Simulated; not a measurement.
Zn$_{3}$N$_{2}$:
Space group Ia-3 (No. 206); a = b = c = 9.716 Å, α = β = γ = 90.00°

```json
[
 {"atom": "Zn", "site": "48e", "symmetry": "1", "x": "0.1017", "y": "0.3497", "z": "0.1266"},
 {"atom": "N", "site": "24d", "symmetry": "2..", "x": "0.0000", "y": "0.2500", "z": "0.4793"},
 {"atom": "N", "site": "8b", "symmetry": ".-3.", "x": "0.2500", "y": "0.2500", "z": "0.2500"}
]
```
(The calculation used a cell of 40 atoms; values per cell refer to that cell.)

Relaxed with r²SCAN. r²SCAN in a plane-wave PAW code gives a gap of 0.12 eV.

### Question
What gap does HSE06 give on the same cell (PAW)?

### Answer
0.92 eV, 0.80 eV more. The hybrid was solved on a coarser mesh and at special points; the gap given is the minimum over both.

```json
[
 {"k": "Γ", "v1 r²SCAN": "0.00", "c1 r²SCAN": "0.12", "v1 HSE06": "0.00", "c1 HSE06": "0.92"},
 {"k": "H", "v1 r²SCAN": "-0.64", "c1 r²SCAN": "2.96", "v1 HSE06": "[?]", "c1 HSE06": "[?]"},
 {"k": "P", "v1 r²SCAN": "-0.39", "c1 r²SCAN": "2.57", "v1 HSE06": "[?]", "c1 HSE06": "[?]"},
 {"k": "N", "v1 r²SCAN": "-0.18", "c1 r²SCAN": "2.39", "v1 HSE06": "[?]", "c1 HSE06": "[?]"}
]
```

### Question
Top valence (v1) and lowest conduction level (c1) in eV from each method's valence maximum (which need not be a listed point): supply the withheld HSE06 values.

### Answer

- P, v1 HSE06: -0.42
- P, c1 HSE06: 3.46
- N, v1 HSE06: -0.20
- N, c1 HSE06: 3.23
- H, v1 HSE06: -0.69
- H, c1 HSE06: 3.81

Cost on shared cores: the r²SCAN run (SCF on a 4×4×4 mesh, then bands and DOS) about 29 core-minutes (a rough figure), the HSE06 run (SCF on 3×3×3, then a few points) around 60 core-minutes (rough); the tasks are unlike.

The r²SCAN relaxation kept the symmetry of its start.

Potentials: the later of the program's two PAW sets.
